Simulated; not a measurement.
Ga (space group P2_1/m)

```xyz
2
Lattice="2.7733 0.0000 0.0000 0.0000 3.2828 0.0000 -1.3795 0.0000 3.9420" Properties=species:S:1:pos:R:3 pbc="T T T"
Ga     2.0793     0.8207     0.9091
Ga    -0.6855     2.4621     3.0329
```

The slice is a (001) plane (indices of the conventional cell) through the point (0.864, 0.250, 0.231) (fractional), spanned by u = [100] and v = [010] in vectors of this cell: u (2.77 Å) and v (3.28 Å, at 90° to u). It covers one period; positions are fractions (u, v).

These are PBEsol (plane waves to 420 eV, PAW, scalar-relativistic) values and carry that method's errors. k mesh 18×14×12. Inside the PAW spheres the values are not all-electron values, and peaks at nuclei hang on which shells count as valence. Ga was relaxed with its symmetry unable to fall. This structure of Ga comes from the Materials Project and wasn't matched to a measured cell, so whether it has been observed is unchecked.

What is the ELF at the midpoint of the shortest Ga–Ga line in this plane (2.77 Å)?

0.44.

What is the valence density on the shortest Ga–Ga line in this plane (2.77 Å), at its midpoint?

0.23 e/Å³.

Predict the map of the electrostatic potential energy of an electron, from the cell's mean on the slice.


```tsv
v \ u	0.00	0.12	0.25	0.38	0.50	0.62	0.75	0.88
0.96	x	x	x	<-1.0	3.3	<-1.0	x	x
0.86	x	x	x	1.4	4.3	1.4	x	x
0.75	x	x	-0.2	4.4	5.8	4.4	-0.3	x
0.64	2.2	3.1	4.9	6.3	6.8	6.3	4.9	3.1
0.54	5.8	6.0	6.6	7.1	7.2	7.1	6.6	6.0
0.43	5.2	5.5	6.3	6.9	7.1	6.9	6.3	5.5
0.32	-1.0	0.8	3.7	5.8	6.5	5.8	3.7	0.8
0.21	x	x	x	3.5	5.3	3.5	x	x
0.11	x	x	x	0.2	3.9	0.3	x	x
0.00	x	x	x	<-1.0	3.2	<-1.0	x	x
```

Values: electrostatic potential energy of an electron, from the cell's mean, in eV. Points within 1 Å of a nucleus are blanked (x), as the pseudised field means little there. Values under -1 eV are set to -1. The zero, the cell's mean, hangs on the PAW cores.
